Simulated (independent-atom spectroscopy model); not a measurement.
## X-ray reflectivity of CdTe / InP

Simulated: specular X-ray reflectivity by Parratt recursion with Névot-Croce roughness and Henke factors; no beam divergence or background; θ is the grazing angle of incidence, not 2θ. Photon energy 8047.8 eV; layers from the top.

| layer | density (g/cm³) | thickness (nm) | roughness of its top (nm) |
| --- | --- | --- | --- |
| CdTe | 5.79 | 29.2 | 0.53 |
| InP | 4.81 | substrate | 0.39 |

(θ (°), log₁₀ R): (0.080, -0.03), (0.110, -0.04), (0.140, -0.05), (0.170, -0.06), (0.200, -0.08), (0.230, -0.10), (0.260, -0.14), (0.290, -0.21), (0.320, -0.41), (0.350, -0.83), (0.380, -1.05), (0.410, -1.28), (0.440, -1.57), (0.470, -1.66), (0.500, -1.75), (0.530, -1.96), (0.560, -2.16), (0.590, -2.19), (0.620, -2.23), (0.650, -2.39), (0.680, -2.59), (0.710, -2.65), (0.740, -2.63), (0.770, -2.71), (0.800, -2.90), (0.830, -3.05), (0.860, -3.02), (0.890, -3.02), (0.920, -3.13), (0.950, -3.33), (0.980, -3.41), (1.010, -3.36), (1.040, -3.37), (1.070, -3.51), (1.100, -3.70), (1.130, -3.73), (1.160, -3.67), (1.190, -3.69), (1.220, -3.85), (1.250, -4.03), (1.280, -4.03), (1.310, -3.96), (1.340, -4.00), (1.370, -4.17), (1.400, -4.35), (1.430, -4.32), (1.460, -4.24), (1.490, -4.29), (1.520, -4.48), (1.550, -4.65)

The reflectivity stays below one half from 0.32° on. Away from its ends the grid shows 5 minima deeper than 0.02 in log₁₀ R, and log₁₀ R is -4.6 at 1.55°.
